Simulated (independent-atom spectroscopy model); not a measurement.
Simulated primary fluorescence of a thick homogeneous sample (Sherman equation, xraylib cascade cross sections); no secondary enhancement or detector response. Only a fixed set of main lines is modelled (Kα, Kβ; from Sc Lℓ, Lη, Lα, Lβ1-4,6,15, Lγ1-3; from Gd Mα and Mβ, which are rough), and Siegbahn partners within 80 eV are merged at their weighted mean. Lines under 1 keV or 0.3 % are left out. Conditions: 8.048 keV photons, incidence 30°, take-off 60° from the surface.

Question: Every element of the compound shows at least one peak. Which elements are present, and in what ratio?

```tsv
energy (keV)	relative intensity
3.335	3.3
3.606	1.5
3.768	100.0
4.029	58.4
4.089	90.6
4.101	23.7
4.173	0.88
4.302	15.3
4.460	7.8
4.572	4.9
4.829	2.8
```

Answer: Sc₂Te₃. Assignments: 3.335 Te Lℓ, 3.606 Te Lη, 3.768 Te Lα1,2, 4.029 Te Lβ1, 4.089 Sc Kα1,2, 4.101 Te Lβ3,4, 4.173 Te Lβ6, 4.302 Te Lβ2,15, 4.460 Sc Kβ1,3, 4.572 Te Lγ1, 4.829 Te Lγ2,3. In a thick sample the intensity ratios also depend on absorption in the matrix, so the composition follows only by matching a full calculation.
